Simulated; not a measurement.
CaCo₂Si₂ in space group I4/mmm (No. 139; Ca on 2a, Co on 4d, Si on 4e), plane-wave PAW r²SCAN, all energies at zero smearing, with the estimated change up to a 700 eV cutoff added, with one set of potentials and settings (totals compare only within such a set). Cell of 5 atoms (1 Ca, 2 Co, 2 Si): -13365.661 eV.

| element | reference phase | E (eV/atom) |
|---|---|---|
| Ca | Fm-3m, 1 atoms in the cell | -1821.6752 |
| Co | Fm-3m, 1 atoms in the cell, spin-polarised | -5131.5584 |
| Si | Fd-3m, 2 atoms in the cell | -639.0667 |

Formation energy per atom, worked out: (-13365.661 − 1×(-1821.6752) − 2×(-5131.5584) − 2×(-639.0667))/5 = -0.547 eV/atom (-53 kJ per mol of atoms), at 0 K, without zero-point energy or fitted corrections.

The first step of the workflow began from a Materials Project structure, measured or hypothetical; the Crystallography Open Database copy checked does not list it. Its standing as an ambient phase is unchecked. Symmetry was held in the r²SCAN relaxation; whether a distortion lowers the energy is not shown. No spin polarisation was allowed. The references are the lowest solids computed at this level, not always the standard phases.

Potentials: the later of the program's two PAW sets.
